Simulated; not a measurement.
SrCu₂As₂:
```cif
data_As2Cu2Sr
_chemical_formula_sum 'Sr1 Cu2 As2'
_space_group_name_H-M_alt 'P 1'
_space_group_IT_number 1
_cell_length_a 6.25642
_cell_length_b 6.25642
_cell_length_c 6.25642
_cell_angle_alpha 140.762
_cell_angle_beta 140.762
_cell_angle_gamma 56.697
loop_
_space_group_symop_operation_xyz
  'x, y, z'
loop_
_atom_site_label
_atom_site_type_symbol
_atom_site_fract_x
_atom_site_fract_y
_atom_site_fract_z
_atom_site_occupancy
Sr1 Sr 0.00000 0.00000 0.00000 1
Cu1 Cu 0.25000 0.75000 0.50000 1
Cu2 Cu 0.75000 0.25000 0.50000 1
As1 As 0.62921 0.62921 0.00000 1
As2 As 0.37079 0.37079 0.00000 1
```

Relaxed with PBE.

Q: Which orbitals make up the states near the Fermi level in DFT-PBE with PAW potentials?

A: Within 0.5 eV of the Fermi level: As 4p 62 %, Cu 3d 16 %, outside the projected shells 13 %. Projections are on Löwdin-orthogonalised atomic valence shells; empty p or d shells of many metals are not among them.

Q: Tabulate the density of states.

A: States/eV per cell of 5 atoms, in 0.25 eV bins, energy from the Fermi level.

| E (eV) | total | Cu 3d | As 4p | Cu 4s |
|---|---|---|---|---|
| -7.85 | 0.00 | 0.00 | 0.00 | 0.00 |
| -7.60 | 0.00 | 0.00 | 0.00 | 0.00 |
| -7.35 | 0.00 | 0.00 | 0.00 | 0.00 |
| -7.10 | 0.00 | 0.00 | 0.00 | 0.00 |
| -6.85 | 0.00 | 0.00 | 0.00 | 0.00 |
| -6.60 | 0.00 | 0.00 | 0.00 | 0.00 |
| -6.35 | 0.00 | 0.00 | 0.00 | 0.00 |
| -6.10 | 0.00 | 0.00 | 0.00 | 0.00 |
| -5.85 | 0.24 | 0.04 | 0.15 | 0.03 |
| -5.60 | 3.89 | 0.53 | 2.29 | 0.76 |
| -5.35 | 3.27 | 0.56 | 1.84 | 0.62 |
| -5.10 | 2.98 | 0.65 | 1.65 | 0.46 |
| -4.85 | 2.12 | 0.57 | 1.09 | 0.28 |
| -4.60 | 2.25 | 0.85 | 1.05 | 0.18 |
| -4.35 | 4.02 | 1.75 | 1.93 | 0.15 |
| -4.10 | 6.76 | 3.70 | 2.77 | 0.16 |
| -3.85 | 8.46 | 5.17 | 2.96 | 0.10 |
| -3.60 | 9.64 | 7.29 | 2.08 | 0.04 |
| -3.35 | 11.29 | 9.86 | 1.04 | 0.02 |
| -3.10 | 13.46 | 12.62 | 0.53 | 0.04 |
| -2.85 | 17.27 | 16.50 | 0.47 | 0.06 |
| -2.60 | 5.49 | 4.40 | 0.70 | 0.05 |
| -2.35 | 3.17 | 2.06 | 0.79 | 0.06 |
| -2.10 | 4.28 | 2.78 | 1.11 | 0.17 |
| -1.85 | 4.35 | 2.45 | 1.44 | 0.17 |
| -1.60 | 3.79 | 1.76 | 1.56 | 0.11 |
| -1.35 | 3.25 | 1.31 | 1.53 | 0.07 |
| -1.10 | 2.83 | 1.01 | 1.46 | 0.04 |
| -0.85 | 1.92 | 0.60 | 1.03 | 0.04 |
| -0.60 | 1.72 | 0.42 | 1.00 | 0.03 |
| -0.35 | 1.81 | 0.36 | 1.13 | 0.03 |
| -0.10 | 1.97 | 0.33 | 1.25 | 0.05 |
| 0.15 | 2.03 | 0.29 | 1.26 | 0.08 |
| 0.40 | 1.64 | 0.21 | 1.00 | 0.09 |
| 0.65 | 1.51 | 0.19 | 0.93 | 0.09 |
| 0.90 | 1.16 | 0.13 | 0.65 | 0.10 |
| 1.15 | 0.81 | 0.07 | 0.36 | 0.09 |
| 1.40 | 0.80 | 0.06 | 0.32 | 0.09 |
| 1.65 | 0.80 | 0.05 | 0.26 | 0.09 |
| 1.90 | 1.03 | 0.05 | 0.26 | 0.14 |
| 2.15 | 1.72 | 0.06 | 0.26 | 0.37 |
| 2.40 | 2.08 | 0.05 | 0.25 | 0.47 |
| 2.65 | 3.35 | 0.07 | 0.40 | 0.78 |
| 2.90 | 3.78 | 0.07 | 0.43 | 0.68 |
| 3.15 | 3.68 | 0.06 | 0.40 | 0.53 |
| 3.40 | 3.59 | 0.05 | 0.41 | 0.39 |
| 3.65 | 3.53 | 0.04 | 0.41 | 0.35 |
| 3.90 | 3.42 | 0.04 | 0.35 | 0.32 |
| 4.15 | 3.47 | 0.04 | 0.34 | 0.31 |
| 4.40 | 3.85 | 0.04 | 0.35 | 0.31 |
| 4.65 | 3.54 | 0.03 | 0.31 | 0.27 |

Space group I4/mmm. The first step of the workflow began from a Materials Project structure, measured or hypothetical; the Crystallography Open Database copy checked does not list it. Whether it is the stable phase at ambient conditions was not checked. The cell was relaxed with PBE under the symmetry of its start; of distortions, only those at the zone centre were tested, and some modes there are weakly imaginary. The run is not spin-polarised. Spin–orbit coupling is left out wherever it is not named.

Potentials: the later of the program's two PAW sets.
